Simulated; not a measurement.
All numbers below come from an electronic-structure code, DFT PBE, scalar-relativistic, plane waves, PAW. Settings: cutoff 420 eV, Γ-centred meshes spaced at most about 0.3 Å⁻¹, and about 0.25 Å⁻¹ or finer for metals (2π included), Gaussian smearing. Collinear spin in cells that started with moments and kept them past the coarse steps, no spin elsewhere.

These are static total energies at zero pressure. All come from trial cells, and lower structures may exist.

Problem. Order these relaxed structures of TiOF by energy, lowest first, with the energy over the lowest of them.
1.

```cif
data_structure
_symmetry_space_group_name_H-M 'P-6m2'
_symmetry_Int_Tables_number 187
_cell_length_a 3.3266
_cell_length_b 3.3266
_cell_length_c 3.3839
_cell_angle_alpha 90.000
_cell_angle_beta 90.000
_cell_angle_gamma 120.000
_cell_volume 32.43
loop_
_atom_site_label
_atom_site_type_symbol
_atom_site_symmetry_multiplicity
_atom_site_Wyckoff_symbol
_atom_site_fract_x
_atom_site_fract_y
_atom_site_fract_z
_atom_site_occupancy
Ti1 Ti 1 b 0.00000 0.00000 0.50000 1
O1 O 1 d 0.33333 0.66667 0.50000 1
F1 F 1 e 0.66667 0.33333 0.00000 1
```

2.

```cif
data_structure
_symmetry_space_group_name_H-M 'P-6m2'
_symmetry_Int_Tables_number 187
_cell_length_a 3.4447
_cell_length_b 3.4447
_cell_length_c 2.7601
_cell_angle_alpha 90.000
_cell_angle_beta 90.000
_cell_angle_gamma 120.000
_cell_volume 28.36
loop_
_atom_site_label
_atom_site_type_symbol
_atom_site_symmetry_multiplicity
_atom_site_Wyckoff_symbol
_atom_site_fract_x
_atom_site_fract_y
_atom_site_fract_z
_atom_site_occupancy
Ti1 Ti 1 b 0.00000 0.00000 0.50000 1
O1 O 1 c 0.33333 0.66667 0.00000 1
F1 F 1 f 0.66667 0.33333 0.50000 1
```

3.

```cif
data_structure
_symmetry_space_group_name_H-M 'P3m1'
_symmetry_Int_Tables_number 156
_cell_length_a 3.0976
_cell_length_b 3.0976
_cell_length_c 5.3812
_cell_angle_alpha 90.000
_cell_angle_beta 90.000
_cell_angle_gamma 120.000
_cell_volume 44.72
loop_
_atom_site_label
_atom_site_type_symbol
_atom_site_symmetry_multiplicity
_atom_site_Wyckoff_symbol
_atom_site_fract_x
_atom_site_fract_y
_atom_site_fract_z
_atom_site_occupancy
Ti1 Ti 1 b 0.33333 0.66667 0.02749 1
O1 O 1 c 0.66667 0.33333 0.17284 1
F1 F 1 a 0.00000 0.00000 0.79967 1
```

Solution. 3 (0 meV/atom), 1 (291 meV/atom), 2 (589 meV/atom). Forms: 3 P3m1, moments up to 0.7 μB; 1 P-6m2, no spin; 2 P-6m2, no spin. Counting F or O atoms around Ti (for each partner element, those within 1.25 times its shortest distance or 1.15 times the sum of covalent radii, where it is the nearest in units of that sum or under 1.3; a plus sign parts groups by distance over the sum of covalent radii): cell 3 has Ti 3+3; cell 1 has Ti 3+6; cell 2 has Ti 3+6.

No dispersion correction is applied, so the spacing and binding between layers, chains or molecules are poorly described (P3m1), and this can change margins and order among such cells. In such compounds of Ti a zero gap at this level may well be an artefact, since no Hubbard U is applied. In P-6m2 at 10.8 Å³/atom, P-6m2 at 9.5 Å³/atom an odd number of electrons in the primitive cell allows no gap without spin; a larger cell or a magnetic state could open one. Another magnetic order may lie lower. Cells relaxed within their symmetry can be saddle points. Some structure types and database cells were kept out of the candidates from the start, so a known form may be missing.

Run times: 3 of the runs behind this (PBE cell relaxation; inputs of 3 atoms) needed 72 s to 2.8 min of wall time each, on one thread of Arm Neoverse V2. Launch command: `dft run input.yaml --threads 1 --pin off --max-ram 2560MiB --backend cpu --events-out ev --progress --plain --runs-dir out`. The hosts were shared, and the program was a development build.
